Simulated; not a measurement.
Input:

SiOs:
```
SiOs
1.0
    2.91944     0.00000     0.00000
    0.00000     2.91944     0.00000
    0.00000     0.00000     2.91944
Si Os
1 1
Cartesian
  1.45972   1.45972   1.45972
  0.00000   0.00000   0.00000
```

This is the LDA-relaxed structure.

Task: All from the unnamed program at the LDA level (PAW), unless another level is named. Give the electronic character.

Result: metallic (no gap).

Task: And the formation energy from the elements (no fitted shifts)?

Result: -0.40 eV/atom.

Task: What about the density of states at the Fermi level?

Result: 0.12 states/eV per atom (mean over ±0.08 eV).

Space group Pm-3m (CsCl type). The workflow started from a Materials Project entry (that database holds measured and hypothetical structures alike); the Crystallography Open Database copy checked does not list it. COD files the formula under space group No. 198, so this cell is another polymorph or a model. Whether it is the stable phase at ambient conditions was not checked. The LDA relaxation kept the symmetry of its start; its stability against distortions is not shown here. The run is not spin-polarised. The references are the lowest solids computed at this level, not always the standard phases. Scalar-relativistic: spin–orbit coupling is off unless named, which matters more the heavier the elements.

Potentials: the earlier of the program's two PAW sets. The files were generated under PBE; for other functionals the program regenerates the frozen cores, and for LDA and PBEsol the local potential too.
